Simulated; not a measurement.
WC-type AcTe

The computed numbers are results of r²SCAN, scalar-relativistic (no spin polarisation) in a plane-wave PAW code at 600 eV, 10×10×8 k-mesh, Gaussian smearing of 0.05 eV; PAW files: the program's generated set soft_2.

```yaml
crystal:
  lattice:
    - [4.46535, 0.00000, 0.00000]
    - [-2.23267, 3.86710, 0.00000]
    - [0.00000, 0.00000, 4.43020]
  atoms:
    - { symbol: Ac, position: [0.00000, 0.00000, 0.00000] }
    - { symbol: Te, position: [0.66667, 0.33333, 0.50000] }
```

This is a trial structure made by placing the elements on a prototype's sites, so it needn't be the stable form.

The run above is the reference. The same cell was run again with other input settings; several of them aren't fit for production, so the rows show the settings' effect and aren't properties of the material.

| keys changed | outcome | ΔE (meV/atom) | P (GPa) | gap on the mesh (eV) | cell moment (μB) | largest force component (eV/Å) | SCF iterations | rough core-seconds | new warnings |
| --- | --- | --- | --- | --- | --- | --- | --- | --- | --- |
| none (reference) | converged | 0.0 | 0.0 | metal | – | 0.000 | – | – | – |
| kpoints.mp_grid.grid: [10, 10, 8] → [7, 7, 5] | converged | 5.7 | 0.0 | metal | – | 0.000 | 8 | 23 | – |
| basis.xc_grid: 2; hamiltonian.xc: "r2scan" → "lda" | converged | – | -3.5 | metal | – | 0.000 | 8 | 23 | – |
| kpoints.mp_grid.grid: [10, 10, 8] → [5, 5, 4]; basis.ecutwfc: 600 → "300 eV"; hamiltonian.xc: "r2scan" → "revpbe" | converged | – | 0.7 | metal | – | 0.000 | 11 | 3 | cutoff below recommended |
| hamiltonian.hubbard: {"sites": [{"species": "Ac", "l": "f", "u_eff": 5.0}], "double_counting": "fll"} | converged | – | 2.0 | metal | – | 0.000 | 9 | 60 | filled band counts differ across k points |
| scf.lower_state_search: "light" | converged | 0.0 | 0.0 | metal | – | 0.000 | 9 | 60 | – |

ΔE is the energy with the smearing extrapolated to zero. It is left out where the change alters the Hamiltonian or the spin treatment. The varied runs start from atomic densities (corrected by the program's trained start where that serves), with the default search for lower states unless a row changes it.

(1) What happens with these changes: hamiltonian.pseudopotentials: {"kind": "paw", "source": "jth"}; scf.algorithm: "density_mixing"?

(2) What happens with these changes: hamiltonian.dispersion: "d3bj"; basis.ecutwfc: 600 → "400 eV"?

Answers:

(1) outcome refused, SCF iterations 0, rough core-seconds 0.1.

(2) outcome converged, P (GPa) -1.7, gap on the mesh (eV) metal, largest force component (eV/Å) 0.000, SCF iterations 9, rough core-seconds 30, new warnings cutoff below recommended; dispersion damping borrowed.

The pair part of a dispersion correction pulls inward (a three-body part mostly pushes out), and in metals and ionic crystals with large ions it often overbinds.

1 further run (cut off, refused for memory, with changed atoms or starts, or in doubt) is left out.

Of the reference: For elements this heavy, spin–orbit coupling would shift levels and gaps; it isn't included here. The cell is a metal with an odd number of electrons, and spin polarisation wasn't tried.
